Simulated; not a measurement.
A run. Input:

Input:
```yaml
crystal:
  lattice:
    - [5.47, 7.7357481862, 0.0]
    - [-5.47, 7.7357481862, 0.0]
    - [-5.47, 0.0, 7.7357481862]
  atoms:
    - { symbol: Ga, position: [0.0, 0.0, 0.75] }
    - { symbol: Ge, position: [0.0, 0.5, 0.25] }
    - { symbol: Ge, position: [0.5, 0.5, 0.75] }
    - { symbol: Ge, position: [0.5, 0.0, 0.25] }
    - { symbol: Ge, position: [0.5, 0.5, 0.0] }
    - { symbol: Ge, position: [0.25, 0.5, 0.0] }
    - { symbol: Ge, position: [0.25, 0.0, 0.5] }
    - { symbol: Ge, position: [0.75, 0.0, 0.0] }
    - { symbol: Ge, position: [0.75, 0.5, 0.5] }
    - { symbol: Ge, position: [0.25, 0.75, 0.25] }
    - { symbol: Ge, position: [0.25, 0.25, 0.75] }
    - { symbol: Ge, position: [0.75, 0.25, 0.25] }
    - { symbol: Ge, position: [0.75, 0.75, 0.75] }
    - { symbol: Ge, position: [0.5, 0.75, 0.0] }
    - { symbol: Ge, position: [0.5, 0.25, 0.5] }
    - { symbol: Ge, position: [0.0, 0.25, 0.0] }
    - { symbol: Ge, position: [0.0, 0.75, 0.5] }
    - { symbol: Si, position: [0.5, 0.0, 0.5] }
    - { symbol: Si, position: [0.0, 0.0, 0.0] }
    - { symbol: Si, position: [0.0, 0.5, 0.5] }
    - { symbol: Si, position: [0.25, 0.0, 0.75] }
    - { symbol: Si, position: [0.25, 0.5, 0.25] }
    - { symbol: Si, position: [0.75, 0.5, 0.75] }
    - { symbol: Si, position: [0.75, 0.0, 0.25] }
    - { symbol: Si, position: [0.75, 0.75, 0.0] }
    - { symbol: Si, position: [0.75, 0.25, 0.5] }
    - { symbol: Si, position: [0.25, 0.25, 0.0] }
    - { symbol: Si, position: [0.25, 0.75, 0.5] }
    - { symbol: Si, position: [0.5, 0.75, 0.25] }
    - { symbol: Si, position: [0.5, 0.25, 0.75] }
    - { symbol: Si, position: [0.0, 0.25, 0.25] }
    - { symbol: Si, position: [0.0, 0.75, 0.75] }
kpoints:
  mp_grid: { grid: [5, 5, 5] }
basis: { xc_grid: 2 }
hamiltonian:
  xc: pbe
  pseudopotentials: { kind: paw }
scf:
  occupations: { method: gaussian, width: 0.1 }
relax:
  f_tol: 0.02
  max_steps: 150
  cell: {}
output: { eigenvalues: true }
```

Output (shortened):

```
Pseudopotential: Ga, paw, valence charge 13
Pseudopotential: Ge, paw, valence charge 14
Pseudopotential: Si, paw, valence charge 4
Functional definition: PBE
Crystal: 32 atoms, lattice volume = 654.669 Å³
Basis set: ecut = 420 eV, 12839 PW (Γ), exchange–correlation on 128×128×128 points (8 copies of the dense FFT grid, shifted against one another)
Bands: 181, of which v1, the nominal top of the filled ones, is band 149 counted from 1 (148 counted from 0)
Symmetry: 2 space group operations
Space group: Cm (ITA 8), of the structure as read, at distance tolerance 8.7e-5 Å
k-points: 39 of 125 (time reversal used)
SCF 1 converged in 8 iterations: F = -82037.618312 eV  dr2 = 3.25e-8
relax step   1: F+E_penalty+E_count = -82037.61831218 eV  Δ(F+E_penalty+E_count) = +0.000e0 eV  max|allowed force component| = 5.045e-1 eV/Å  Δτ_max = 0.0000 Å  P = +6.588 GPa  Ω = 654.669 Å³  (8 SCF iters, dr2 threshold 1.00e-7 eV, accepted)
Crystal: 32 atoms, lattice volume = 695.879 Å³
Basis set: ecut = 420 eV, 13571 PW (Γ), exchange–correlation on 128×128×128 points (8 copies of the dense FFT grid, shifted against one another)
SCF 2 converged in 7 iterations: F = -82038.630239 eV  dr2 = 2.91e-6
relax step   2: F+E_penalty+E_count = -82038.63023943 eV  Δ(F+E_penalty+E_count) = -1.012e0 eV  max|allowed force component| = 6.307e-2 eV/Å  Δτ_max = 0.0476 Å  P = +1.160 GPa  Ω = 695.879 Å³  energy of the carried Pulay correction = -6.883e-3 eV  (7 SCF …
Crystal: 32 atoms, lattice volume = 705.445 Å³
Basis set: ecut = 420 eV, 13811 PW (Γ), exchange–correlation on 128×128×128 points (8 copies of the dense FFT grid, shifted against one another)
SCF 3 converged in 6 iterations: F = -82038.668774 eV  dr2 = 6.92e-7
relax step   3: F+E_penalty+E_count = -82038.66877450 eV  Δ(F+E_penalty+E_count) = -3.854e-2 eV  max|allowed force component| = 2.042e-2 eV/Å  Δτ_max = 0.0064 Å  P = +0.136 GPa  Ω = 705.445 Å³  energy of the carried Pulay correction = -8.421e-3 eV  (6 SCF …
Crystal: 32 atoms, lattice volume = 706.793 Å³
SCF 4 converged in 6 iterations: F = -82038.669237 eV  dr2 = 4.62e-8
relax step   4: F+E_penalty+E_count = -82038.66923712 eV  Δ(F+E_penalty+E_count) = -4.626e-4 eV  max|allowed force component| = 5.217e-3 eV/Å  Δτ_max = 0.0030 Å  P = -0.002 GPa  Ω = 706.793 Å³  energy of the carried Pulay correction = -8.636e-3 eV  (6 SCF …
Crystal: 32 atoms, lattice volume = 706.793 Å³
Basis set: ecut = 420 eV, 13811 PW (Γ), exchange–correlation on 144×144×144 points (8 copies of the dense FFT grid, shifted against one another)
SCF 5 converged in 9 iterations: F = -82038.680430 eV  dr2 = 2.64e-10
relax step   5: F+E_penalty+E_count = -82038.68043008 eV  Δ(F+E_penalty+E_count) = -1.119e-2 eV  max|allowed force component| = 5.165e-3 eV/Å  Δτ_max = 0.0000 Å  P = +0.018 GPa  Ω = 706.793 Å³  stress off target by 3.08e-2 GPa  SCF on the basis re-selected at …
SCF converged after 9 iterations
Free energy (F): -82038.680430 eV
Harris-Foulkes:  -82038.680430 eV  (|F-HF|=1.02e-10)
Internal energy: -82038.653773 eV  (E = F + TS)
E sigma→0 (E₀):  -82038.667101 eV
Entropy (-TS):   -0.026657 eV (-0.833 meV/atom)
Fermi energy:    6.787402 eV
--- Per-component energies (eV) ---
  E_band       = -2592.693674
  E_kinetic    = 2488.103569
  E_local      = -45183.576661  (includes V_loc(G=0)·N_el)
  E_nonlocal   = 7509.418233
  E_hartree    = 19918.137871
  E_xc         = -2099.565263
  E_vxc        = -1784.423166  (∫ρ·V_xc dr)
  E_paw        = -41998.538143  (= ΣΔE_a)
  E_vpaw       = -5458.496521  (= ΣTr[D̂ρ^β])
  E_aug_tail   = 0.005734  (compensation charges beyond the density's cutoff)
  E_ewald      = -22672.639112
  E_smearing   = -0.026657  (= −TS)
  E_closure    = 0.000000  (closes the sum)
  Σ components = -82038.680430   (vs F -82038.680430, Δ=0.00e0)
--- Forces (eV/Å), atoms counted from 1 ---
  atom   1  Ga    -0.00275117     0.00000000    -0.00049802
  atom   2  Ge     0.00212542     0.00114194     0.00301565
  atom   3  Ge    -0.00160805     0.00000000     0.00480472
  atom   4  Ge     0.00212542    -0.00114194     0.00301565
  atom   5  Ge    -0.00165290     0.00000000     0.00186092
  atom   6  Ge     0.00135734     0.00516505    -0.00039593
  atom   7  Ge     0.00124356     0.00008326    -0.00050440
  atom   8  Ge     0.00403816     0.00078735    -0.00031838
  atom   9  Ge     0.00220311     0.00497206     0.00171498
  atom  10  Ge    -0.00144217     0.00000000    -0.00334027
  atom  11  Ge     0.00015384    -0.00151431    -0.00206533
  atom  12  Ge     0.00050520     0.00000000    -0.00357735
  atom  13  Ge     0.00015384     0.00151431    -0.00206533
  atom  14  Ge     0.00135734    -0.00516505    -0.00039593
  atom  15  Ge     0.00220311    -0.00497206     0.00171498
  atom  16  Ge     0.00403816    -0.00078735    -0.00031838
  atom  17  Ge     0.00124356    -0.00008326    -0.00050440
  atom  18  Si    -0.00349749     0.00037090     0.00087230
  atom  19  Si     0.00214338     0.00000000     0.00082610
  atom  20  Si    -0.00349749    -0.00037090     0.00087230
  atom  21  Si     0.00002384     0.00020728     0.00007344
  atom  22  Si    -0.00068062     0.00169694     0.00036201
  atom  23  Si    -0.00092011     0.00094271     0.00019312
  atom  24  Si    -0.00127888     0.00072070    -0.00150066
  atom  25  Si    -0.00250785    -0.00043363    -0.00151876
  atom  26  Si     0.00227892     0.00000000     0.00095891
  atom  27  Si    -0.00250785     0.00043363    -0.00151876
  atom  28  Si    -0.00199355     0.00000000    -0.00089091
  atom  29  Si    -0.00068062    -0.00169694     0.00036201
  atom  30  Si    -0.00092011    -0.00094271     0.00019312
  atom  31  Si    -0.00127888    -0.00072070    -0.00150066
  atom  32  Si     0.00002384    -0.00020728     0.00007344
  max |Σ_I F_I| component: 2.88e-7 eV/Å
--- Stress (GPa, compression-positive) ---
        0.028012       0.000000      -0.003636
        0.000000       0.030786       0.000000
       -0.003636       0.000000      -0.004418
  P = ⅓ Tr σ = 0.0181 GPa (0.181 kbar)
--- Band table (eV; the first three rows and the last of 39) ---
  k-point 0: bands = ["-17.4396", "-17.4381", "-17.4338", "-17.3672", "-17.3652", "-17.2701", "-17.2604", "-17.2598", "-17.2566", "-17.2560", "-17.2556", "-17.2548", "-17.2544", "-17.2528", "-17.2519", "-17.2518", "-17.2512", "-17.2499", "-17.2498", …
  k-point 1: bands = ["-17.4396", "-17.4381", "-17.4338", "-17.3672", "-17.3652", "-17.2700", "-17.2605", "-17.2600", "-17.2566", "-17.2563", "-17.2551", "-17.2546", "-17.2543", "-17.2528", "-17.2519", "-17.2518", "-17.2511", "-17.2502", "-17.2498", …
  k-point 2: bands = ["-17.4396", "-17.4381", "-17.4338", "-17.3672", "-17.3652", "-17.2698", "-17.2607", "-17.2602", "-17.2566", "-17.2565", "-17.2545", "-17.2544", "-17.2540", "-17.2530", "-17.2521", "-17.2517", "-17.2508", "-17.2507", "-17.2497", …
  k-point 38: bands = ["-17.4396", "-17.4381", "-17.4338", "-17.3672", "-17.3652", "-17.2697", "-17.2606", "-17.2601", "-17.2570", "-17.2568", "-17.2549", "-17.2548", "-17.2532", "-17.2530", "-17.2526", "-17.2515", "-17.2504", "-17.2502", "-17.2498", …
--- Relaxed structure (4 steps of the walk, 4 accepted, 1 SCFs on fresh bases) ---
  F+E_penalty+E_count = -82038.68043008 eV   max|allowed force component| = 5.165e-3 eV/Å   (the final SCF, on the basis selected at the relaxed cell)
  cell:  # Å, volume = 706.7935 Å³
    - [5.613478655653437, 7.935801234939681, -0.0008551750746772077]
    - [-5.613478655653437, 7.935801234939681, 0.0008551750746772077]
    - [-5.614688055842252, 1.5705089158104595e-17, 7.9338958047024635]
  atoms:
    - { symbol: Ga, position: [0.0008304397086088544, -0.0008304397086088544, 0.7509338682780353] }
    - { symbol: Ge, position: [-0.0004541393465044563, 0.49995551496626883, 0.2503552294593858] }
    - { symbol: Ge, position: [0.5001019920918934, 0.4998980079081065, 0.7452273518529237] }
    - { symbol: Ge, position: [0.5000444850337311, 0.0004541393465044008, 0.2503552294593859] }
    - { symbol: Ge, position: [0.49901271766554023, 0.5009872823344597, -0.0007723822075721489] }
    - { symbol: Ge, position: [0.24393806642896337, 0.49982266536568265, -0.0012448292673865342] }
    - { symbol: Ge, position: [0.25227264143306616, -0.0005020186845399177, 0.5016735512231362] }
    - { symbol: Ge, position: [0.7515051732106547, 0.0004684507768770868, 0.001305932207171428] }
    - { symbol: Ge, position: [0.7490652200414198, 0.5001245941958328, 0.4983080171450424] }
    - { symbol: Ge, position: [0.24843918752384903, 0.7515608124761508, 0.24915667869338182] }
    - { symbol: Ge, position: [0.2509728331566891, 0.24949549812880278, 0.749703423738742] }
    - { symbol: Ge, position: [0.7537907444519926, 0.24620925554800735, 0.2551556258971792] }
    - { symbol: Ge, position: [0.7505045018711971, 0.7490271668433109, 0.749703423738742] }
    - { symbol: Ge, position: [0.5001773346343173, 0.7560619335710367, -0.0012448292673865342] }
    - { symbol: Ge, position: [0.4998754058041674, 0.2509347799585802, 0.4983080171450424] }
    - { symbol: Ge, position: [-0.00046845077687714164, 0.24849482678934545, 0.0013059322071714281] }
    - { symbol: Ge, position: [0.0005020186845398622, 0.747727358566934, 0.5016735512231363] }
    - { symbol: Si, position: [0.5009589806289281, -8.332084035111986e-6, 0.5000072949819656] }
    - { symbol: Si, position: [-0.00037602211207973785, 0.00037602211207973785, -0.0014512268826312553] }
    - { symbol: Si, position: [8.332084035111986e-6, 0.499041019371072, 0.5000072949819655] }
    - { symbol: Si, position: [0.24808219609402626, 0.0013647480180376537, 0.7491963456969384] }
    - { symbol: Si, position: [0.24838232463619914, 0.5009346056081527, 0.2496396218864937] }
    - { symbol: Si, position: [0.750635640290222, 0.49925334238278996, 0.7493175467862562] }
    - { symbol: Si, position: [0.750732380761629, -0.0013421742165498352, 0.2515869621321744] }
    - { symbol: Si, position: [0.7515568387207219, 0.7507041018320499, -6.00804226158055e-5] }
    - { symbol: Si, position: [0.7515641853993789, 0.24843581460062103, 0.5026665692721914] }
    - { symbol: Si, position: [0.24929589816794998, 0.24844316127927804, -6.00804226158055e-5] }
    - { symbol: Si, position: [0.24925959550417098, 0.7507404044958288, 0.49950548396188515] }
    - { symbol: Si, position: [0.4990653943918472, 0.751617675363801, 0.2496396218864937] }
    - { symbol: Si, position: [0.50074665761721, 0.2493643597097781, 0.7493175467862562] }
    - { symbol: Si, position: [0.0013421742165497241, 0.24926761923837104, 0.25158696213217435] }
    - { symbol: Si, position: [-0.0013647480180376537, 0.7519178039059738, 0.7491963456969383] }
  device         0  18.45 GiB
```

The start of the workflow was typed in or built on a structure type; neither database checked (COD, Materials Project) lists it. Whether it is the stable phase at ambient conditions was not checked. Symmetry was held in the PBE relaxation; its stability against distortions is not shown here. Scalar-relativistic: spin–orbit coupling is off unless named, which matters more the heavier the elements.

Potentials: the later of the program's two PAW sets.

The program is a plane-wave DFT code.
